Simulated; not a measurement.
Input file for the program:

Input:
```yaml
crystal:
  lattice:
    - [1.714390508, 0.9898038213, 6.104394243]
    - [-1.714390508, 0.9898038213, 6.104394243]
    - [0.0, -1.9796076426, 6.104394243]
  atoms:
    - { symbol: Pb, position: [0.090793624, 0.090793624, 0.090793624] }
    - { symbol: Pb, position: [0.909206376, 0.909206376, 0.909206376] }
kpoints:
  mp_grid: { grid: [14, 14, 14] }
  band_path:
    path:
      - [[0.0, 0.0, 0.0], [0.5, 0.5, 0.5], [0.8158057579, 0.1841942421, 0.5]]  # Γ-T-H_2
      - [[0.5, -0.1841942421, 0.1841942421], [0.5, 0.0, 0.0], [0.0, 0.0, 0.0], [0.3420971211, -0.3420971211, 0.0]]  # H_0-L-Γ-S_0
      - [[0.6579028789, 0.0, 0.3420971211], [0.5, 0.0, 0.5], [0.0, 0.0, 0.0]]  # S_2-F-Γ
    npoints: 16
basis: { xc_grid: 2 }
hamiltonian:
  xc: pbesol
  pseudopotentials: { kind: paw }
scf:
  n_extra_bands: 8
  convergence: { dr2_threshold: 0.0000000001 }
  occupations: { method: gaussian, width: 0.1 }
checkpoint: { write: metal.run }
output:
  forces: true
  stress: true
  eigenvalues: true
  cutoff_correction: 700 eV
  dos:
    e_range: [-15.0, 12.0]
    de: 0.05
    nscf_kmesh: { grid: [21, 21, 21] }
    projected: { site_lists: { cell: [Pb] } }
```

Output (shortened):

```
basis.fft_grid_basis auto: the FFT boxes are laid along the combinations [[1, 0, -1], [0, 1, -1], [0, 0, 1]] of the cell's own vectors, 3.429, 3.429 and 6.417 …
Pseudopotential: Pb, paw, valence charge 14
Functional definition: PBEsol
Crystal: 2 atoms, lattice volume = 62.152 Å³
Basis set: ecut = 420 eV, 1209 PW (Γ), FFT grids on a1−a3, a2−a3, a3, exchange–correlation on 48×48×90 points (8 copies of the dense FFT grid, shifted against one another)
Bands: 22, of which v1, the nominal top of the filled ones, is band 14 counted from 1 (13 counted from 0)
Symmetry: 12 space group operations
Space group: R-3m (ITA 166), of the structure as read, at distance tolerance 4.0e-5 Å
k-points: 288 of 2744
SCF iter   1: F=—  HF=-23509.753287 eV  |F-HF|=—  |Δ(HF+E_count)|=         —  Δρ=1.82e-3  dr2=1.87e-3  ethr=1.77e-3  ⟨swp⟩=7.2  Hψ=34002  notcnv=0  defer=150
preconditioner: auto → Kerker (q_TF=auto, 2.389 Å⁻¹)
SCF iter   2: F=—  HF=-23509.751127 eV  |F-HF|=—  |Δ(HF+E_count)|=   2.16e-3  Δρ=1.27e-3  dr2=9.52e-4  ethr=6.69e-6  ⟨swp⟩=2.3  Hψ=11912  notcnv=0  defer=205
SCF iter   3: F=—  HF=-23509.750924 eV  |F-HF|=—  |Δ(HF+E_count)|=   2.02e-4  Δρ=8.11e-4  dr2=2.85e-4  ethr=3.40e-6  ⟨swp⟩=2.0  Hψ=9611  notcnv=0  defer=205
SCF iter   4: F=—  HF=-23509.750822 eV  |F-HF|=—  |Δ(HF+E_count)|=   1.02e-4  Δρ=2.92e-4  dr2=5.09e-5  ethr=1.02e-6  ⟨swp⟩=2.7  Hψ=9858  notcnv=0  defer=205
SCF iter   5: F=—  HF=-23509.750808 eV  |F-HF|=—  |Δ(HF+E_count)|=   1.42e-5  Δρ=9.23e-5  dr2=7.23e-6  ethr=1.82e-7  ⟨swp⟩=2.0  Hψ=9439  notcnv=0  defer=205
SCF iter   6: F=—  HF=-23509.750807 eV  |F-HF|=—  |Δ(HF+E_count)|=   1.29e-6  Δρ=3.79e-5  dr2=1.22e-6  ethr=2.58e-8  ⟨swp⟩=1.4  Hψ=6462  notcnv=0  defer=205
SCF iter   7: F=—  HF=-23509.750806 eV  |F-HF|=—  |Δ(HF+E_count)|=   9.58e-7  Δρ=1.75e-5  dr2=1.88e-7  ethr=4.35e-9  ⟨swp⟩=2.5  Hψ=9571  notcnv=0  defer=205
SCF iter   8: F=—  HF=-23509.750806 eV  |F-HF|=—  |Δ(HF+E_count)|=   8.03e-8  Δρ=1.98e-6  dr2=3.52e-9  ethr=6.70e-10  ⟨swp⟩=2.0  Hψ=9299  notcnv=0  defer=205
SCF iter   9: F=-23509.750806 eV  HF=-23509.750806 eV  |F-HF|=2.18e-11  |Δ(HF+E_count)|=  9.79e-10  Δρ=3.00e-7  dr2=4.72e-11  ethr=1.00e-12  ⟨swp⟩=9.6  Hψ=41518  notcnv=0
SCF 1 converged in 9 iterations: F = -23509.750806 eV  dr2 = 4.72e-11
NSCF: frozen V_eff on 115 k-points
NSCF: frozen V_eff on 891 k-points
SCF converged after 9 iterations
Free energy (F): -23509.750806 eV
Harris-Foulkes:  -23509.750806 eV  (|F-HF|=2.18e-11)
Internal energy: -23509.746242 eV  (E = F + TS)
E sigma→0 (E₀):  -23509.748524 eV
Entropy (-TS):   -0.004563 eV (-2.282 meV/atom)
Estimated correction to a cutoff of 700 eV: -0.001398 eV
Fermi energy:    10.399599 eV
--- Per-component energies (eV) ---
  E_band       = -87.904280
  E_kinetic    = 578.685384
  E_local      = -2124.724744  (includes V_loc(G=0)·N_el)
  E_nonlocal   = 703.345692
  E_hartree    = 845.917199
  E_xc         = -438.058953
  E_vxc        = -265.578991  (∫ρ·V_xc dr)
  E_paw        = -20511.700220  (= ΣΔE_a)
  E_vpaw       = -671.465863  (= ΣTr[D̂ρ^β])
  E_aug_tail   = 0.000092  (compensation charges beyond the density's cutoff)
  E_ewald      = -2563.334927
  E_core_change = 0.124233  (= ΣΔE_core)
  E_smearing   = -0.004563  (= −TS)
  E_closure    = 0.000000  (closes the sum)
  Σ components = -23509.750806   (vs F -23509.750806, Δ=0.00e0)
  [band-id]    e_kinetic+e_local+e_nonlocal+2·e_hartree+e_vxc+e_vpaw+e_augmentation_tail = -87.904031   (vs E_band -87.904280, Δ=2.49e-4)
--- Forces (eV/Å), atoms counted from 1 ---
  atom   1  Pb     0.00000000     0.00000000    -0.00020220
  atom   2  Pb     0.00000000     0.00000000     0.00020220
  max |Σ_I F_I| component: 0.00e0 eV/Å
--- Stress (GPa, compression-positive) ---
       -0.003898       0.000000       0.000000
        0.000000      -0.003898       0.000000
        0.000000       0.000000      -0.003434
  P = ⅓ Tr σ = -0.0037 GPa (-0.037 kbar)
--- Band table (eV; the first three rows and the last of 288) ---
  k-point 0: bands = ["-6.7289", "-6.5990", "-6.5990", "-6.5977", "-6.5977", "-6.5899", "-6.4267", "-6.4267", "-6.3834", "-6.3834", "-1.3689", "1.7239", "6.1414", "16.3934", "17.3721", "17.3721", "17.4762", "17.4762", "19.8551", "19.9289", "20.4881", "21.2046"]
  k-point 1: bands = ["-6.7225", "-6.6091", "-6.6019", "-6.5860", "-6.5836", "-6.5704", "-6.4380", "-6.4299", "-6.3869", "-6.3827", "-1.2752", "1.7925", "6.2564", "15.8067", "16.4924", "16.8374", "16.9425", "17.5199", "19.8787", "20.1107", "20.2791", "21.4974"]
  k-point 2: bands = ["-6.7065", "-6.6280", "-6.6109", "-6.5495", "-6.5456", "-6.5345", "-6.4618", "-6.4362", "-6.3965", "-6.3814", "-0.9942", "1.9999", "6.5934", "13.7759", "15.1738", "16.0633", "16.6836", "17.0692", "19.0827", "19.6418", "20.5873", "21.8016"]
  k-point 287: bands = ["-6.7496", "-6.6056", "-6.6056", "-6.5960", "-6.5960", "-6.5546", "-6.4777", "-6.4777", "-6.3260", "-6.3260", "-0.7445", "0.2128", "9.9025", "10.7591", "16.5239", "16.5239", "18.5613", "18.5613", "19.9544", "20.0584", "21.2237", "22.4495"]
```

Cost: about 110 core-seconds (a rough figure) on shared cores.

The workflow started from an entry of the Crystallography Open Database (COD), which files this formula under 3 space groups. It is not the phase usual at ambient conditions (space group No. 225). The PBEsol relaxation kept the symmetry of its start; its stability against distortions is not shown here. The volume moved by -70 % from the start of the relaxation. The volume fell by over 15 % from the filed cell, which may lack light atoms or belong to other conditions. Spin–orbit coupling is left out wherever it is not named.

Potentials: the later of the program's two PAW sets.

The program is a plane-wave DFT code.
